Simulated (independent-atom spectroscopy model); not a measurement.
## X-ray reflectivity of V / NiO / IrO₂ / Ga₂O₃ / SrTiO₃

Simulated: specular X-ray reflectivity by Parratt recursion with Névot-Croce roughness and Henke factors; no beam divergence or background; θ is the grazing angle of incidence, not 2θ. Photon energy 8047.8 eV; layers from the top.

| layer | density (g/cm³) | thickness (nm) | roughness of its top (nm) |
| --- | --- | --- | --- |
| V | 5.88 | 8.78 | 0.55 |
| NiO | 6.48 | 20.4 | 0.91 |
| IrO₂ | 10.58 | 55.7 | 0.66 |
| Ga₂O₃ | 5.57 | 3.22 | 0.94 |
| SrTiO₃ | 5.12 | substrate | 0.42 |

(θ (°), log₁₀ R): (0.060, -0.01), (0.070, -0.02), (0.080, -0.02), (0.090, -0.02), (0.100, -0.03), (0.110, -0.03), (0.120, -0.03), (0.130, -0.03), (0.140, -0.04), (0.150, -0.04), (0.160, -0.04), (0.170, -0.05), (0.180, -0.05), (0.190, -0.06), (0.200, -0.06), (0.210, -0.06), (0.220, -0.07), (0.230, -0.07), (0.240, -0.08), (0.250, -0.09), (0.260, -0.09), (0.270, -0.10), (0.280, -0.11), (0.290, -0.12), (0.300, -0.14), (0.310, -0.16), (0.320, -0.18), (0.330, -0.22), (0.340, -0.28), (0.350, -0.40), (0.360, -0.83), (0.370, -1.07), (0.380, -0.38), (0.390, -0.39), (0.400, -0.57), (0.410, -1.03), (0.420, -1.69), (0.430, -1.16), (0.440, -0.93), (0.450, -0.90)

The reflectivity stays below one half from 0.35° on. Away from its ends the grid shows 2 minima deeper than 0.02 in log₁₀ R, and log₁₀ R is -0.9 at 0.45°.
